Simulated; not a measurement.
CdSiN2:
```xyz
4
Lattice="1.4470 0.8354 5.4655 -1.4470 0.8354 5.4655 0.0000 -1.6708 5.4655" Properties=species:S:1:pos:R:3 pbc="T T T"
Cd     0.0000     0.0000     0.0000
Si     0.0000     0.0000     8.1983
N      0.0000     0.0000    12.6866
N      0.0000     0.0000     3.7099
```

x, y and z are the axes in which the lattice vectors are written.

Question: Give the high-frequency dielectric tensor and the Born effective charge tensors of the independent atoms from DFPT, PBEsol in a plane-wave PAW code.

Answer: 
ε∞:
```
7.71  0.00  0.00
0.00  7.71  0.00
0.00  0.00  11.5
```
Z* of atom 1 (Cd), rows: field, columns: displacement, in e:
```
2.30  0.00  0.00
0.00  2.30  0.00
0.00  0.00  3.03
```
Z* of atom 2 (Si), rows: field, columns: displacement, in e:
```
4.26  0.00  0.00
0.00  4.26  0.00
0.00  0.00  3.35
```
Z* of atom 3 (N), rows: field, columns: displacement, in e:
```
-3.28   0.00   0.00
 0.00  -3.28   0.00
 0.00   0.00  -3.19
```

Space group R-3m. The start of the workflow was typed in or built on a structure type; neither database checked (COD, Materials Project) lists it. Its standing as an ambient phase is unchecked. The PBEsol relaxation kept the symmetry of its start; of distortions, only those at the zone centre were tested. Scalar-relativistic: spin–orbit coupling is off unless named, which matters more the heavier the elements.

Potentials: the earlier of the program's two PAW sets. The files were generated under PBE; for other functionals the program regenerates the frozen cores, and for LDA and PBEsol the local potential too.
